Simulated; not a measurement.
AlN (wurtzite, P6_3mc) at seven volumes, plane-wave PAW PBEsol, shape and atoms relaxed at each. One row is withheld.

```tsv
V (Å³/atom)	P (GPa)	gap on the k-mesh (eV)
9.520	?	?
9.834	13.93	4.61
10.148	6.46	4.35
10.462	-0.01	4.09
10.776	-5.60	3.85
11.089	-10.43	3.62
11.403	-14.60	3.39
```

Task: Fit the shown pressures and predict the withheld one.

Result: P = (3/2)B₀(x^(7/2) − x^(5/2))[1 + (3/4)(B′ − 4)(x − 1)] with x = (V₀/V)^(2/3). Least squares on the six rows gives V₀ = 10.461 Å³/atom, B₀ = 200 GPa, B′ = 3.84. At V = 9.520, x = 1.0649 and P = 22.59 GPa. The run itself gave 22.56 GPa.

Task: Do the same for the gap.

Result: A parabola in y = ln(V/V₀) gives E_g = 4.09 + (-8.3)y + (1)y² eV; at y = -0.0943 that is 4.89 eV. The run gave 4.87 eV.

Symmetry was held in the PBEsol relaxation.

Potentials: the later of the program's two PAW sets.
